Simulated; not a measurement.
# Ag started in the widest void in zincblende SiC, 65 atoms, charge 0

These are results of DFT, PBEsol, PAW, plane waves, not measurements.

Command:

```sh
dft run in.yaml --threads 4 --pin off --max-ram 38950MiB --runs-dir r --events-out ev --progress --plain --backend cuda --devices 0, --max-vram 37GiB
```

The input less its lattice and atoms (starting moments on atoms near the defect: 1 μB in all):

```yaml
crystal:
  symmetry: { detect: false }
kpoints:
  mp_grid: { grid: [1, 1, 1], shift: [0.25, 0.25, 0.25] }
hamiltonian:
  xc: pbesol
magnetization:
  spin_polarized: true
scf:
  occupations: { method: fermi_dirac, width: 0.01 }
relax:
  f_tol: 0.03
  max_steps: 80
  escape_saddle: false
  adjacent_minimum: "off"
output:
  forces: true
  eigenvalues: true
  populations: true
  write_density: true
  write_potential: true
  elf: true
  volumetric_format: npy
```

Start:

```
Si C Ag
1.0
     8.71371    0.00000    0.00000
     0.00000    8.71371    0.00000
     0.00000    0.00000    8.71371
Si C Ag
32 32 1
Direct
  0.00131 0.99992 0.99747
  0.00014 0.00093 0.50066
  0.99972 0.49764 0.00035
  0.00383 0.49637 0.49871
  0.50065 0.00269 0.99884
  0.50056 0.00072 0.49724
  0.50089 0.50128 0.99715
  0.50113 0.50235 0.50120
  0.24708 0.25023 0.00294
  0.24465 0.25075 0.49960
  0.24996 0.74921 0.00092
  0.24896 0.75019 0.49725
  0.74738 0.24963 0.00157
  0.74868 0.24945 0.49955
  0.75409 0.75465 0.00633
  0.75051 0.75161 0.50262
  0.24849 0.00292 0.24790
  0.25234 0.00249 0.75176
  0.25229 0.49692 0.24778
  0.25389 0.50453 0.75604
  0.75036 0.99838 0.25035
  0.74798 0.99745 0.74926
  0.75028 0.49824 0.24902
  0.75100 0.50289 0.75436
  0.00120 0.24654 0.25155
  0.00198 0.24476 0.74761
  0.00309 0.74868 0.24754
  0.99876 0.75053 0.74869
  0.49908 0.24794 0.24756
  0.49843 0.24739 0.74895
  0.49793 0.74973 0.24929
  0.49918 0.74713 0.74931
  0.12573 0.12288 0.12555
  0.12315 0.12055 0.62394
  0.12516 0.62593 0.12256
  0.12733 0.62532 0.62721
  0.61983 0.12273 0.12382
  0.62196 0.13000 0.62608
  0.62407 0.62600 0.12520
  0.62406 0.62930 0.62443
  0.37179 0.37955 0.12814
  0.37557 0.37418 0.62370
  0.37253 0.87542 0.12674
  0.37489 0.87664 0.62368
  0.87071 0.37630 0.12474
  0.87446 0.37362 0.62636
  0.87589 0.87438 0.12424
  0.87543 0.87303 0.62817
  0.37044 0.12195 0.37411
  0.37209 0.12558 0.87386
  0.37676 0.62064 0.37291
  0.37533 0.62422 0.87852
  0.87901 0.12487 0.37574
  0.87593 0.12518 0.87484
  0.87163 0.62528 0.37615
  0.87952 0.62627 0.86901
  0.12657 0.37492 0.37961
  0.12475 0.37459 0.87743
  0.12585 0.87401 0.37233
  0.12417 0.87457 0.87850
  0.62257 0.37587 0.37860
  0.62594 0.37401 0.87487
  0.63037 0.87676 0.37011
  0.62243 0.87091 0.87812
  0.50085 0.49264 0.74919
```

Steps:

| step | energy less the first (eV) | largest force component (eV/Å) |
| --- | --- | --- |
| start | 0.000 | 7.652 |
| 1 | -5.249 | 2.907 |
| 2 | -6.467 | 0.644 |
| 3 | -6.496 | 0.525 |
| 4 | -6.537 | 0.338 |
| 5 | -6.549 | 0.096 |
| 6 | -6.554 | 0.017 |

A structure on the way, about -6.50 eV from the start:

```xyz
65
Lattice="8.7137 0.0000 0.0000 0.0000 8.7137 0.0000 0.0000 0.0000 8.7137" Properties=species:S:1:pos:R:3 pbc="T T T"
Si    0.0044    8.7097    0.0008
Si    0.0004    0.0004    4.3503
Si    8.7081    4.3593    0.0290
Si    8.7081    4.3607    4.3148
Si    4.3611    0.0019    0.0340
Si    4.3538    0.0031    4.3142
Si    4.3752    4.3678    0.1929
Si    4.3453    4.3677    4.1689
Si    2.1726    2.1637    0.0025
Si    2.1110    2.1034    4.2896
Si    2.1365    6.5646    0.0314
Si    2.1748    6.5283    4.3529
Si    6.6005    2.0998    0.0664
Si    6.5375    2.1605    4.3481
Si    6.5398    6.5412    0.0083
Si    6.5705    6.5724    4.3106
Si    2.1703    0.0037    2.1767
Si    2.1347    0.0042    6.5380
Si    2.1341    4.3591    2.1769
Si    1.9875    4.3682    6.5225
Si    6.5342    8.7092    2.1886
Si    6.5670    0.0013    6.5382
Si    6.5646    4.3598    2.1786
Si    6.7198    4.3777    6.5437
Si    0.0013    2.1584    2.1822
Si    0.0004    2.1381    6.5431
Si    0.0034    6.5335    2.1788
Si    8.7030    6.5647    6.5372
Si    4.3633    2.1369    2.1799
Si    4.3481    1.9566    6.5269
Si    4.3525    6.5651    2.1718
Si    4.3617    6.7056    6.5526
C     1.0893    1.0865    1.0908
C     1.0712    1.0755    5.4453
C     1.0758    5.4540    1.0997
C     1.0371    5.4752    5.4216
C     5.4527    1.0722    1.1108
C     5.4732    1.0482    5.4204
C     5.4771    5.4798    1.1375
C     5.5227    5.5456    5.3724
C     3.2466    3.2479    1.1286
C     3.1356    3.1941    5.3026
C     3.2579    7.6323    1.0979
C     3.2467    7.6605    5.4256
C     7.6439    3.2614    1.1092
C     7.6603    3.2480    5.4307
C     7.6317    7.6258    1.0982
C     7.6334    7.6321    5.4391
C     3.2633    1.0753    3.2509
C     3.2392    1.0459    7.6533
C     3.2407    5.4727    3.2204
C     3.1993    5.5557    7.7099
C     7.6268    1.0851    3.2707
C     7.6416    1.0744    7.6303
C     7.6339    5.4546    3.2571
C     7.6650    5.4761    7.6542
C     1.0689    3.2614    3.2527
C     1.0540    3.2500    7.6502
C     1.0935    7.6232    3.2706
C     1.0756    7.6323    7.6313
C     5.4708    3.2488    3.2349
C     5.5705    3.1859    7.7625
C     5.4478    7.6321    3.2583
C     5.4789    7.6696    7.6566
Ag    4.3472    4.2846    6.5419
```

End:

```
Si C Ag
1.0
     8.71371    0.00000    0.00000
     0.00000    8.71371    0.00000
     0.00000    0.00000    8.71371
Si C Ag
32 32 1
Direct
  0.00033 0.00015 0.00001
  0.99994 0.99980 0.49862
  0.00020 0.50028 0.00329
  0.99999 0.50007 0.49582
  0.50046 0.00005 0.00330
  0.50024 0.99981 0.49582
  0.50127 0.50114 0.01957
  0.49963 0.49944 0.47797
  0.24842 0.24825 0.00049
  0.24184 0.24172 0.49211
  0.24451 0.75450 0.00490
  0.24841 0.75008 0.49865
  0.75463 0.24444 0.00488
  0.75025 0.24826 0.49868
  0.75082 0.75064 0.00105
  0.75465 0.75450 0.49478
  0.24838 0.99981 0.25017
  0.24558 0.99982 0.75045
  0.24556 0.50006 0.25022
  0.22771 0.49945 0.74985
  0.74976 0.00016 0.25055
  0.75306 0.00006 0.75067
  0.75305 0.50029 0.25042
  0.76935 0.50113 0.75151
  0.99996 0.24821 0.25019
  0.00000 0.24543 0.75045
  0.00031 0.74957 0.25053
  0.00020 0.75287 0.75068
  0.50024 0.24543 0.25021
  0.49965 0.22760 0.74988
  0.50047 0.75287 0.25042
  0.50130 0.76921 0.75151
  0.12476 0.12459 0.12547
  0.12270 0.12254 0.62462
  0.12368 0.62568 0.12662
  0.12055 0.62786 0.62252
  0.62586 0.12356 0.12661
  0.62802 0.12036 0.62251
  0.62850 0.62831 0.12999
  0.63758 0.63740 0.61823
  0.37273 0.37256 0.12878
  0.36099 0.36077 0.61125
  0.37442 0.87644 0.12683
  0.37273 0.87836 0.62296
  0.87658 0.37427 0.12682
  0.87856 0.37257 0.62297
  0.87568 0.87551 0.12591
  0.87659 0.87644 0.62465
  0.37439 0.12255 0.37294
  0.37228 0.12037 0.87826
  0.37229 0.62785 0.37079
  0.36796 0.63742 0.88781
  0.87524 0.12458 0.37500
  0.87638 0.12356 0.87610
  0.87638 0.62570 0.37392
  0.87977 0.62831 0.87874
  0.12271 0.37421 0.37295
  0.12053 0.37211 0.87826
  0.12475 0.87508 0.37498
  0.12369 0.87622 0.87609
  0.62803 0.37211 0.37076
  0.63747 0.36778 0.88769
  0.62586 0.87622 0.37393
  0.62850 0.87964 0.87872
  0.49623 0.49625 0.74652
```

The calculation finished and met its thresholds.

Time: 28 s of wall time on one NVIDIA H100 with 4 processor threads, on a host shared with other runs; peak host memory 1.3 GiB.

Q: How much energy did the relaxation gain, and which atom moved most?

A: 6.55 eV in 6 steps, from a start with small random displacements (neighbours that lie too close to an added atom are first pushed off); atom 20 (Si) moved 0.24 Å, the median atom 0.05 Å (drift of the whole cell removed).
